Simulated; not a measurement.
## Pt: a form to analyse

```cif
data_Pt8
_chemical_formula_sum 'Pt8'
_space_group_name_H-M_alt 'Fd-3m :1'
_space_group_IT_number 227
_space_group_name_Hall 'F 4d 2 3 -1d'
_cell_length_a 5.77535
_cell_length_b 5.77535
_cell_length_c 5.77535
_cell_angle_alpha 90.000
_cell_angle_beta 90.000
_cell_angle_gamma 90.000
loop_
_atom_site_label
_atom_site_type_symbol
_atom_site_symmetry_multiplicity
_atom_site_Wyckoff_symbol
_atom_site_fract_x
_atom_site_fract_y
_atom_site_fract_z
_atom_site_occupancy
Pt1 Pt 8 a 0.00000 0.00000 0.00000 1
```

**Question.** Compute the powder pattern for Cu Kα radiation (λ = 1.54184 Å).

**Answer.** Simulated powder pattern, Cu Kα, λ = 1.54184 Å (kinematic, ideal powder, no thermal factors, no anomalous dispersion; the 30 strongest lines at most, above 1 %, up to 2θ = 90°):

```csv
2θ (°),d (Å),I/Imax (%),hkl
26.74,3.334,100,(111)
44.36,2.042,79,(220)
52.55,1.741,48,(311)
64.54,1.444,13,(400)
71.16,1.325,20,(331)
81.68,1.179,28,(422)
87.83,1.111,16,(511)+(333)
```

Cell and atoms are relaxed ones (PBE, not spin-polarised, no dispersion term). These elements were put into this structure type; it need not be a real phase. (spglib and pymatgen; tolerance 0.01 Å.)
